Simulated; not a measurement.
BaCd2P2:
```yaml
crystal:
  lattice:
    - [4.42313, 0.00000, 0.00000]
    - [-2.21157, 3.83054, 0.00000]
    - [0.00000, 0.00000, 7.59962]
  atoms:
    - { symbol: Ba, position: [0.00000, 0.00000, 0.00000] }
    - { symbol: Cd, position: [0.66667, 0.33333, 0.36931] }
    - { symbol: Cd, position: [0.33333, 0.66667, 0.63069] }
    - { symbol: P, position: [0.66667, 0.33333, 0.73244] }
    - { symbol: P, position: [0.33333, 0.66667, 0.26756] }
```

This is the r²SCAN-relaxed structure. Tensor components refer to the Cartesian frame of this cell.

Q: All from r²SCAN (plane waves, PAW), unless another level is named. Estimate the smallest direct gap on the standard path.

A: 1.22 eV.

Q: Next, the HSE06 gap on the r²SCAN cell?

A: 1.49 eV.

Q: What about the electron effective mass with spin–orbit coupling?

A: 0.12, 0.12, 2.8 mₑ (principal values).

Q: What about the hole effective mass, band 2 of 2 at the edge?

A: 0.093 along x, 0.65 along z (mₑ).

Q: Predict the weight of the valence-edge state by species (Voronoi cells).

A: P 79 %, Cd 17 %, Ba 4 %.

Q: Give the conduction-band minimum.

A: at A.

Space group P-3m1. The first step of the workflow began from a Materials Project structure, measured or hypothetical; the Crystallography Open Database copy checked does not list it. Its standing as an ambient phase is unchecked. Symmetry was held in the r²SCAN relaxation; whether a distortion lowers the energy is not shown. Spin–orbit coupling is left out wherever it is not named.

Potentials: the later of the program's two PAW sets.
